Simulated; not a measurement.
Guessed and relaxed cells of Mn3B4

The cell of Mn3B4 is invented: random cell by space group and Wyckoff sites (P-6m2, No. 187). Lengths were set from tabulated atomic sizes, so they are only a guess.

start.xyz

```xyz
7
Lattice="3.1866 0.0000 0.0000 -1.5933 2.7597 0.0000 0.0000 0.0000 8.4668" Properties=species:S:1:pos:R:3 pbc="T T T"
Mn    1.5933    0.9199    6.2876
Mn    1.5933    0.9199    2.1792
Mn    1.5933    0.9199    4.2334
B     0.0000    1.8398    6.2110
B     0.0000    1.8398    2.2557
B     0.0000    0.0000    0.9003
B     0.0000    0.0000    7.5664
```

The calculation used an electronic-structure code, DFT PBE, scalar-relativistic, plane waves, PAW. Cutoff 420 eV, Gaussian smearing, Γ-centred meshes. Cell and atoms relax first on a coarse mesh and then on a finer one. In between, the cell is made exact in the group found at 0.06 Å. In metals the finer mesh still leaves noise of several meV/atom or more. The steps can't lower the symmetry of their start, moments included. Collinear spin, starting moments -4 4 -4 0 0 0 0 μB in the order of the atoms.

end.xyz

```xyz
7
Lattice="2.9516 0.0000 0.0000 -1.4758 2.5561 0.0000 0.0000 0.0000 9.1855" Properties=species:S:1:pos:R:3 pbc="T T T"
Mn    0.0000    0.0000    6.9876
Mn    0.0000    0.0000    2.1979
Mn    0.0000    0.0000    4.5928
B     1.4758    0.8520    8.1971
B     1.4758    0.8520    0.9885
B     0.0000    1.7041    0.9885
B     0.0000    1.7041    8.1971
```

The symmetry goes from P-6m2 (No. 187) to P6/mmm (No. 191). The volume per atom shrinks by 6.9 %, from 10.6 to 9.9 Å³. The shortest distance goes from 1.80 Å (B–B) to 1.70 Å (B–B). The energy falls by about 0.87 eV/atom (the start's value is from the coarse mesh). The end is written in a standard setting, so origin, axes and order of atoms can differ from the start's.

| Property | Result |
| --- | --- |
| Volume per atom | 9.90 Å³ |
| Density | 4.99 g/cm³ |
| Formation energy | +0.24 eV/atom |
| Gap on the 12×12×4 mesh of the 7-atom cell | 0 eV (a metal) |
| Net moment per atom | 0.13 μB |
| Moment by site | Mn 1.2 (×2), -3.2 μB |

The zero of energy is the elements' standard structures at the same level; no fitted shifts are applied. A positive value: parting into the elements would lower its energy.

The last run used collinear spin and Gaussian smearing of 0.10 eV. The magnetic state reached may not be the lowest. Symmetry constrained the relaxation, so the result can be a saddle point. Another cell of Mn3B4 relaxed alike, in Im-3m, lies 70 meV/atom lower, so this cell isn't the stable form at this level. Site moments count only spheres around the atoms; the net moment includes the space between them.

Wall-clock times with 7 atoms in the input, where recorded: PBE single point, 29 s; PBE cell relaxation (3 runs), 2.7 to 4.9 min each. They ran on one thread of Arm Neoverse N1. Launch command: `dft run input.yaml --threads 1 --pin off --max-ram 2560MiB --backend cpu --events-out ev --progress --plain --runs-dir out`. This isn't a like-for-like benchmark. The hosts were shared, and the program was a development build.
